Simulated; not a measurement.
According to PBE in a plane-wave PAW code, Cu2SiSe3 in the monoclinic phase (Cc; Pearson symbol mS24) relaxes to a = 6.744 Å, b = 11.833 Å, c = 6.768 Å, β = 108.6°. Si has 4 nearest neighbours from 2.29 Å (tetrahedral); Cu on 4a has 4 nearest neighbours from 2.41 Å (tetrahedral); Cu on 4a has 4 nearest neighbours from 2.41 Å (tetrahedral); Se on 4a has 4 nearest neighbours from 2.29 Å (tetrahedral). Its formation energy from the elements is -0.28 eV/atom, with no fitted shifts.

It is gapped at this level: 0.20 eV (smallest direct gap 0.21 eV).

The first step of the workflow began from a Materials Project structure, measured or hypothetical; the Crystallography Open Database copy checked does not list it. With Si and Cu taken as one species the cell has the higher symmetry F-43m, so it may be an ordered model of a mixed-site phase. Its standing as an ambient phase is unchecked. Symmetry was held in the PBE relaxation; its stability against distortions is not shown here. No spin polarisation was allowed. The references are the lowest solids computed at this level, not always the standard phases. Scalar-relativistic: spin–orbit coupling is off unless named, which matters more the heavier the elements.

Potentials: the earlier of the program's two PAW sets.
